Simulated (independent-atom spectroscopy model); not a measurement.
X-ray reflectivity of Sn / CoSi₂ / Fe / SiO₂

Model calculation of the specular X-ray reflectivity by Parratt recursion with Névot-Croce roughness and Henke factors; no beam divergence or background; θ is the grazing angle of incidence, not 2θ. Photon energy 17479.3 eV; layers from the top.

| layer | density (g/cm³) | thickness (nm) | roughness of its top (nm) |
| --- | --- | --- | --- |
| Sn | 7.23 | 13.3 | 0.6 |
| CoSi₂ | 4.64 | 3.28 | 0.13 |
| Fe | 7.56 | 16.7 | 0.74 |
| SiO₂ | 2.2 | substrate | 0.93 |

```csv
θ (°),log₁₀ R
0.06,-0.01
0.07,-0.01
0.08,-0.01
0.09,-0.02
0.1,-0.02
0.11,-0.02
0.12,-0.03
0.13,-0.03
0.14,-0.04
0.15,-0.06
0.16,-0.10
0.17,-0.39
0.18,-0.73
0.19,-0.37
0.2,-0.60
0.21,-1.47
0.22,-1.50
0.23,-1.41
0.24,-2.11
0.25,-2.23
0.26,-1.47
0.27,-1.31
0.28,-1.44
0.29,-1.80
0.3,-2.19
0.31,-2.07
0.32,-1.98
0.33,-2.15
0.34,-2.70
0.35,-3.39
0.36,-2.58
0.37,-2.29
0.38,-2.30
0.39,-2.50
0.4,-2.76
0.41,-2.73
0.42,-2.56
0.43,-2.53
0.44,-2.69
0.45,-3.12
0.46,-4.30
0.47,-3.95
0.48,-3.34
0.49,-3.24
0.5,-3.40
0.51,-3.65
0.52,-3.55
0.53,-3.30
0.54,-3.19
0.55,-3.25
```

The reflectivity stays below one half from 0.17° on. Away from its ends the grid shows 8 minima deeper than 0.02 in log₁₀ R, and log₁₀ R is -3.2 at 0.55°.
